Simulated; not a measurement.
## antiAuCu3-structured Th₃Rh

Method: PBEsol, scalar-relativistic; no spin polarisation; PAW, 420 eV, Γ-centred 8×8×8 mesh, 0.05 eV Gaussian smearing; PAW files: the program's generated set soft_2.

```xyz
4
Lattice="4.6947 0.0000 0.0000 0.0000 4.6947 0.0000 0.0000 0.0000 4.6947" Properties=species:S:1:pos:R:3 pbc="T T T"
Th    0.0000    2.3474    2.3474
Th    2.3474    2.3474    0.0000
Th    2.3474    0.0000    2.3474
Rh    0.0000    0.0000    0.0000
```

The structure was built from a prototype; whether the compound forms in it isn't claimed.

The cell has space group Pm-3m (read at 0.01 Å). In it the stress is -0.08, -0.08, -0.08, 0.00, 0.00, 0.00 GPa and the largest force component 0.000 eV/Å. Each change below starts from this cell, without further relaxation. Stress is in GPa, positive in compression, in the order xx, yy, zz, yz, xz, xy; energies are counted from the cell above and are free energies with the smearing's entropy, which match forces and stress in a metal.

Problem. What happens when atom 2 (Th) is moved by 0.05 Å along z?

Solution. The energy changes by 5.1 meV per cell, and the force on it along the shift is -0.208 eV/Å (−F/u = 4.15 eV/Å²). Stress: -0.10, -0.10, -0.08, 0.00, 0.00, 0.00.
| atom | Fx (eV/Å) | Fy | Fz |
| --- | --- | --- | --- |
| Th1 | 0.000 | 0.000 | 0.138 |
| Th2 | 0.000 | 0.000 | -0.208 |
| Th3 | 0.000 | 0.000 | 0.138 |
| Rh4 | 0.000 | 0.000 | -0.068 |
In a harmonic crystal the energy would rise by −½F·u = ½ × 4.15 × 0.05² eV = 5.2 meV, which matches.

Problem. What stress follows from an engineering strain of -2 % in xz, atoms carried along?

Solution. -0.07, -0.02, -0.07, 0.00, -0.27, 0.00 GPa; the energy changes by -1.3 meV per cell.
The stress changes with the wrong sign for a stable crystal (a clamped-atom constant of about -13.4 GPa), so the cell is unstable against this strain on this mesh; in a metal a finer mesh can change the sign.

These numbers lack spin–orbit coupling.

Run times: 3 timed runs behind this (PBEsol single point; inputs of 4 atoms) took 3.4 to 4.3 s of wall time each, on 4 threads (processor not recorded). The program was a development build.
